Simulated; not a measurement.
An unnamed-code run. Input:

Unnamed-code input:
```yaml
crystal:
  lattice:
    - [2.5671115252, 1.4821225301, 4.6088788012]
    - [-2.5671115252, 1.4821225301, 4.6088788012]
    - [0.0, -2.9642450603, 4.6088788012]
  atoms:
    - { symbol: Li, position: [0.293256096, 0.293256096, 0.293256096] }
    - { symbol: Li, position: [0.793256096, 0.793256096, 0.793256096] }
    - { symbol: Nb, position: [0.0109121544, 0.0109121544, 0.0109121544] }
    - { symbol: Nb, position: [0.5109121544, 0.5109121544, 0.5109121544] }
    - { symbol: O, position: [0.3725057991, 0.7310396597, 0.121664409] }
    - { symbol: O, position: [0.7310396597, 0.121664409, 0.3725057991] }
    - { symbol: O, position: [0.121664409, 0.3725057991, 0.7310396597] }
    - { symbol: O, position: [0.8725057991, 0.621664409, 0.2310396597] }
    - { symbol: O, position: [0.2310396597, 0.8725057991, 0.621664409] }
    - { symbol: O, position: [0.621664409, 0.2310396597, 0.8725057991] }
kpoints:
  mp_grid: { grid: [7, 7, 7] }
basis: { xc_grid: 2 }
hamiltonian:
  xc: pbesol
  pseudopotentials: { paw: { folder: ./paw }, kind: paw }
scf:
  occupations: { method: gaussian, width: 0.01 }
relax:
  f_tol: 0.002
  max_steps: 60
  cell: { stress_tol: 0.03 }
output: { eigenvalues: true }
```

Output (shortened):

```
Relaxation: its limit of steps is 60 (relax.max_steps)
Pseudopotentials: kind: paw
Pseudopotential: Li, paw, valence charge 3
Pseudopotential: Nb, paw, valence charge 13
Pseudopotential: O, paw, valence charge 6
Functional definition: PBEsol
Crystal: 10 atoms, lattice volume = 105.214 Å³
Basis set: ecut = 420 eV, 2079 PW (Γ), exchange–correlation on 80×80×80 points (8 copies of the dense FFT grid, shifted against one another)
Bands: 44, of which v1, the nominal top of the filled ones, is band 34 counted from 1 (33 counted from 0)
Symmetry: 6 space group operations
Space group: R3c (ITA 161), of the structure as read, at distance tolerance 4.7e-5 Å
k-points: 44 of 343 (time reversal used)
PAW frozen core: Nb, regenerated for the run's functional, and the local potential with it
PAW frozen core: O, regenerated for the run's functional, and the local potential with it
Initial density: superposition of atomic densities (chi_scale 0.1, normalization cell, long waves kept (reshape's long-wave potential 0.00 eV rms))
Initial wavefunctions: pseudopotential atomic-orbital guess
Eigensolver: davidson
Functional: x = pbesol(κ = 0.804, μ = 0.12345679012345678), c = pbesol(β = 0.046)
SCF iter   1: F=—  HF=-12774.324973 eV  |F-HF|=—  |Δ(HF+E_count)|=         —  Δρ=8.49e-2  dr2=7.81e0  ethr=3.10e-3  ⟨swp⟩=6.0  Hψ=7702  notcnv=0
all-band conjugate gradients solve this SCF's bands
preconditioner: auto → Resta (q_TF=auto, 2.537 Å⁻¹)
SCF iter   2: F=—  HF=-12773.056681 eV  |F-HF|=—  |Δ(HF+E_count)|=    1.27e0  Δρ=4.41e-2  dr2=8.41e-1  ethr=3.10e-3  ⟨swp⟩=2.2  Hψ=3632  notcnv=0  defer=167
SCF iter   3: F=—  HF=-12772.963321 eV  |F-HF|=—  |Δ(HF+E_count)|=   9.34e-2  Δρ=2.08e-2  dr2=2.41e-1  ethr=1.24e-3  ⟨swp⟩=3.0  Hψ=3052  notcnv=0  defer=167
SCF iter   4: F=—  HF=-12772.959614 eV  |F-HF|=—  |Δ(HF+E_count)|=   3.71e-3  Δρ=9.51e-3  dr2=4.84e-2  ethr=3.54e-4  ⟨swp⟩=2.0  Hψ=2042  notcnv=0  defer=167
SCF iter   5: F=—  HF=-12772.960693 eV  |F-HF|=—  |Δ(HF+E_count)|=   1.08e-3  Δρ=1.99e-3  dr2=2.63e-3  ethr=7.12e-5  ⟨swp⟩=3.0  Hψ=3536  notcnv=0  defer=167
SCF iter   6: F=—  HF=-12772.961076 eV  |F-HF|=—  |Δ(HF+E_count)|=   3.83e-4  Δρ=2.45e-4  dr2=5.28e-5  ethr=3.87e-6  ⟨swp⟩=2.0  Hψ=2754  notcnv=0  defer=167
SCF iter   7: F=—  HF=-12772.961087 eV  |F-HF|=—  |Δ(HF+E_count)|=   1.15e-5  Δρ=2.76e-5  dr2=8.75e-7  ethr=7.77e-8  ⟨swp⟩=2.5  Hψ=3377  notcnv=0  defer=167
SCF iter   8: F=-12772.961088 eV  HF=-12772.961088 eV  |F-HF|=2.64e-8  |Δ(HF+E_count)|=   6.68e-7  Δρ=5.32e-6  dr2=3.25e-8  ethr=1.47e-10  ⟨swp⟩=11.9  Hψ=8630  notcnv=0
SCF 1 converged in 8 iterations: F = -12772.961088 eV  dr2 = 3.25e-8
relax step   1: F+E_penalty+E_count = -12772.96108770 eV  Δ(F+E_penalty+E_count) = +0.000e0 eV  max|allowed force component| = 6.338e-4 eV/Å  Δτ_max = 0.0000 Å  P = -0.011 GPa  Ω = 105.214 Å³  (8 SCF iters, dr2 threshold 1.00e-7 eV, accepted)
Crystal: 10 atoms, lattice volume = 105.214 Å³
Initial density: handed on by an earlier stage of this run
Initial wavefunctions: pseudopotential atomic-orbital guess (no wavefunctions were taken with the density)
iter 1 solved again at ethr=1.23e-8 eV; its pass at ethr=3.10e-3 eV (dr2=8.38e-6 eV) is discarded
SCF iter   1: F=—  HF=-12772.961092 eV  |F-HF|=—  |Δ(HF+E_count)|=         —  Δρ=5.37e-6  dr2=3.28e-8  ethr=1.23e-8  ⟨swp⟩=3.7  Hψ=14020  notcnv=0
preconditioner: auto → Resta (q_TF=auto, 2.537 Å⁻¹)
SCF iter   2: F=—  HF=-12772.961088 eV  |F-HF|=—  |Δ(HF+E_count)|=   4.38e-6  Δρ=3.47e-6  dr2=1.57e-8  ethr=4.83e-11  ⟨swp⟩=2.1  Hψ=2757  notcnv=0
SCF iter   3: F=—  HF=-12772.961088 eV  |F-HF|=—  |Δ(HF+E_count)|=   1.64e-8  Δρ=2.73e-6  dr2=7.50e-9  ethr=2.31e-11  ⟨swp⟩=2.0  Hψ=3314  notcnv=0
SCF iter   4: F=—  HF=-12772.961088 eV  |F-HF|=—  |Δ(HF+E_count)|=  2.98e-10  Δρ=4.26e-7  dr2=1.61e-10  ethr=1.10e-11  ⟨swp⟩=2.0  Hψ=2623  notcnv=0
SCF iter   5: F=-12772.961088 eV  HF=-12772.961088 eV  |F-HF|=1.82e-12  |Δ(HF+E_count)|=  1.42e-10  Δρ=1.37e-7  dr2=1.80e-11  ethr=1.00e-12  ⟨swp⟩=4.0  Hψ=6132  notcnv=0
SCF 2 converged in 5 iterations: F = -12772.961088 eV  dr2 = 1.80e-11
relax step   2: F+E_penalty+E_count = -12772.96108771 eV  Δ(F+E_penalty+E_count) = -5.517e-9 eV  max|allowed force component| = 6.238e-4 eV/Å  Δτ_max = 0.0000 Å  P = -0.011 GPa  Ω = 105.214 Å³  stress off target by 1.12e-2 GPa  SCF on the basis re-selected at this cell (its energy is not comparable with the rows above)  (5 SCF iters)
basis re-selected at this cell: Δ(F+E_penalty+E_count) = -5.517e-9 eV, ΔP = +0.000 GPa vs the last step
the relaxation is at rest under the 6 symmetry operations that the run kept from its start: a minimum is not shown …
SCF converged after 5 iterations
Stability not checked (too_few_readings)
Free energy (F): -12772.961088 eV
Harris-Foulkes:  -12772.961088 eV  (|F-HF|=1.82e-12)
Internal energy: -12772.961088 eV  (E = F + TS)
E sigma→0 (E₀):  -12772.961088 eV
Fermi energy:    8.996994 eV
--- Per-component energies (eV) ---
  E_band       = -520.158791
  E_kinetic    = 1789.914851
  E_local      = -4158.996239  (includes V_loc(G=0)·N_el)
  E_nonlocal   = 458.402470
  E_hartree    = 1442.940205
  E_xc         = -773.140277
  E_vxc        = -969.864032  (∫ρ·V_xc dr)
  E_paw        = -7035.767698  (= ΣΔE_a)
  E_vpaw       = -525.501486  (= ΣTr[D̂ρ^β])
  E_aug_tail   = 0.005283  (compensation charges beyond the density's cutoff)
  E_ewald      = -4496.908830
  E_core_change = 0.589147  (= ΣΔE_core)
  E_smearing   =  0.000000  (= −TS)
  E_closure    = 0.000000  (closes the sum)
  Σ components = -12772.961088   (vs F -12772.961088, Δ=0.00e0)
  [band-id]    e_kinetic+e_local+e_nonlocal+2·e_hartree+e_vxc+e_vpaw+e_augmentation_tail = -520.158742   (vs E_band -520.158791, Δ=4.91e-5)
--- Forces (eV/Å), atoms counted from 1 ---
  atom   1  Li     0.00000000     0.00000000    -0.00003605
  atom   2  Li     0.00000000     0.00000000    -0.00003605
  atom   3  Nb     0.00000000     0.00000000     0.00034719
  atom   4  Nb     0.00000000     0.00000000     0.00034719
  atom   5  O     -0.00053345    -0.00032366    -0.00010364
  atom   6  O     -0.00001357     0.00062382    -0.00010364
  atom   7  O      0.00054703    -0.00030015    -0.00010364
  atom   8  O     -0.00054703    -0.00030015    -0.00010364
  atom   9  O      0.00053345    -0.00032366    -0.00010364
  atom  10  O      0.00001357     0.00062382    -0.00010364
  max |Σ_I F_I| component: 4.68e-7 eV/Å
--- Stress (GPa, compression-positive) ---
       -0.011161       0.000000       0.000000
        0.000000      -0.011161       0.000000
        0.000000       0.000000      -0.009660
  P = ⅓ Tr σ = -0.0107 GPa (-0.107 kbar)
  The stress holds the Pulay correction. Without it, at fixed plane waves, as pw.x and ABINIT print it: P = -0.4262 GPa
  The stress includes an estimate of the error left by incomplete SCF convergence (largest component 0.0000 GPa).
--- Band table (eV; the first three rows and the last of 44) ---
  k-point 0: bands = ["-46.7517", "-46.7362", "-34.5991", "-34.5960", "-23.1283", "-23.1283", "-23.0481", "-22.9620", "-22.9620", "-22.8514", "-9.6805", "-8.9967", "-8.9967", "-8.0394", "-7.8224", "-7.8224", "2.7344", "2.7344", "2.9035", "2.9891", "2.9891", "3.9310", "5.1105", "5.1643", "5.1643", "5.9615", "6.3795", "6.3795", "6.5620", "6.5620", "6.5713", "6.7365", "7.2228", "7.2228", "10.7660", "10.7660", "11.2189", "12.3908", "12.3908", "12.6352", "14.4537", "15.0244", "15.0244", "17.3100"]
  k-point 1: bands = ["-46.7509", "-46.7369", "-34.5989", "-34.5961", "-23.1216", "-23.1205", "-23.0382", "-22.9715", "-22.9707", "-22.8611", "-9.5971", "-8.9501", "-8.9479", "-8.0971", "-7.9062", "-7.8911", "2.6670", "2.7510", "3.0272", "3.1917", "3.2039", "3.9700", "4.8727", "4.9507", "5.0244", "5.9450", "6.1981", "6.3880", "6.4303", "6.6929", "6.7261", "6.8211", "7.1120", "7.1509", "10.8102", "10.8203", "11.2150", "12.3708", "12.5168", "12.5662", "14.7071", "14.9786", "15.0823", "17.2425"]
  k-point 2: bands = ["-46.7488", "-46.7391", "-34.5986", "-34.5966", "-23.1017", "-23.0985", "-23.0107", "-22.9975", "-22.9948", "-22.8884", "-9.3619", "-8.8195", "-8.8102", "-8.2755", "-8.1188", "-8.0739", "2.7395", "2.8978", "3.2582", "3.6007", "3.6795", "4.0914", "4.2910", "4.5796", "4.7254", "5.6303", "5.8806", "6.2400", "6.5607", "6.7201", "6.7652", "6.8558", "7.0149", "7.1587", "10.8532", "11.0107", "11.4789", "12.0792", "12.5053", "12.5425", "15.0338", "15.3051", "15.3866", "17.0760"]
  k-point 43: bands = ["-46.7444", "-46.7435", "-34.5977", "-34.5975", "-23.0926", "-23.0697", "-23.0347", "-23.0241", "-22.9456", "-22.9266", "-9.0256", "-8.9064", "-8.5319", "-8.4907", "-8.3684", "-8.2220", "3.2080", "3.4582", "3.5291", "3.7147", "3.8505", "4.2721", "4.3460", "4.3965", "4.7373", "4.8303", "5.2187", "5.5723", "6.4141", "6.4466", "6.7768", "6.8219", "6.9214", "7.0125", "11.6563", "11.7192", "11.9380", "12.1521", "12.2414", "12.2582", "15.4305", "15.7126", "16.0602", "16.2235"]
  band table: 44 of 44 bands, residual norms ≤ 1.0e-3 eV
--- Relaxed structure (1 steps of the walk, 1 accepted, 1 SCFs on fresh bases) ---
  F+E_penalty+E_count = -12772.96108771 eV   max|allowed force component| = 6.238e-4 eV/Å   (the final SCF, on the basis selected at the relaxed cell)
to start a new deck from the relaxed geometry:
  cell:  # Å, volume = 105.2144 Å³
    - [2.567111525216734, 1.4821225301070053, 4.60887880120536]
    - [-2.567111525216734, 1.4821225301070053, 4.60887880120536]
    - [0.0, -2.9642450602640107, 4.608878801189281]
  atoms:
    - { symbol: Li, position: [0.293256096, 0.293256096, 0.293256096] }
    - { symbol: Li, position: [0.793256096, 0.793256096, 0.793256096] }
    - { symbol: Nb, position: [0.010912154399999997, 0.010912154399999997, 0.0109121544] }
    - { symbol: Nb, position: [0.5109121544, 0.5109121544, 0.5109121544] }
    - { symbol: O, position: [0.3725057990999999, 0.7310396597, 0.12166440900000008] }
    - { symbol: O, position: [0.7310396596999998, 0.12166440899999997, 0.3725057991] }
    - { symbol: O, position: [0.12166440899999997, 0.3725057990999999, 0.7310396597] }
    - { symbol: O, position: [0.8725057991, 0.6216644089999999, 0.2310396597] }
    - { symbol: O, position: [0.2310396596999999, 0.8725057991, 0.6216644089999999] }
    - { symbol: O, position: [0.621664409, 0.23103965969999996, 0.8725057991] }
```

Cost: very roughly 50 core-seconds on shared cores.

Symmetry was held in the PBEsol relaxation. No spin polarisation was allowed. Spin–orbit coupling is left out wherever it is not named.

Potentials: the earlier of the program's two PAW sets. The files were generated under PBE; for other functionals the program regenerates the frozen cores, and for LDA and PBEsol the local potential too.

The unnamed code is a plane-wave DFT program.
